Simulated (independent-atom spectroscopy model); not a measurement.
# SmSi₂: electron backscattering and penetration

Material: SmSi₂, density 6.263 g/cm³ (from a cell in the Crystallography Open Database). Simulated by single-scattering Monte Carlo in a thick homogeneous target (6000 tracks per energy, so values carry statistical noise): Dirac partial-wave elastic cross sections of free atoms and continuous slowing down by the Joy-Luo formula, without straggling or secondary electrons. Tracks are followed down to 3 % of the beam energy or 100 eV, whichever is larger.

Beam tilt 30° from the normal.

```
beam (keV)  backscatter coefficient  mean exit energy / beam energy  depth holding 99 % of tracks (nm)  median deposition depth (nm)  radius holding 90 % of exits (nm)
         3                     0.39                            0.71                                 80                            22                                 42
         5                     0.39                            0.73                                170                            48                                 87
        20                     0.42                            0.74                               1500                           420                                810
```

Run: 0.73 s of CPU time on 1 thread of Intel(R) Xeon(R) Processor @ 2.60GHz (shared host), peak memory 0.87 GiB.
